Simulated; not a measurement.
Hf$_{2}$NS$_{2}$:
```yaml
crystal:
  lattice:
    - [3.41074, 0.00000, 0.00000]
    - [-1.70537, 2.95379, 0.00000]
    - [0.00000, 0.00000, 38.00000]
  atoms:
    - { symbol: S, position: [0.33333, 0.66667, 0.42538] }
    - { symbol: Hf, position: [0.66667, 0.33333, 0.46631] }
    - { symbol: N, position: [0.00000, 0.00000, 0.50000] }
    - { symbol: Hf, position: [0.33333, 0.66667, 0.53369] }
    - { symbol: S, position: [0.66667, 0.33333, 0.57462] }
```
The layer is periodic in x and y and isolated along z.

Relaxed with PBE. Special points in fractions of this cell's reciprocal vectors: Γ (0.000, 0.000, 0.000); M (0.500, 0.000, 0.000); K (0.333, 0.333, 0.000).

List the band energies nearest the Fermi level at these points for plane-wave PAW PBE with spin–orbit coupling.

In eV from the Fermi level; about four levels below and three above (degenerate sets whole), none deeper than 8.9 eV; points with the same levels are listed once.

```tsv
k	below	above
Γ	-0.87 -0.87 -0.77 -0.77	0.57 0.57 0.64 0.64
M	-1.80 -1.80 -1.10 -1.10	1.71 1.71 3.38 3.38
K	-2.93 -2.93 -2.88 -2.88	1.46 1.46 1.52 1.52
```

Space group P-3m1 (M2XT2 MXene (fcc sites)-type). The layer was typed in or built on a layer type; whether it exists free-standing was not checked. Symmetry was held in the PBE relaxation; whether a distortion lowers the energy is not shown. The workflow began spin-polarised and lost its moments.

Potentials: the later of the program's two PAW sets.
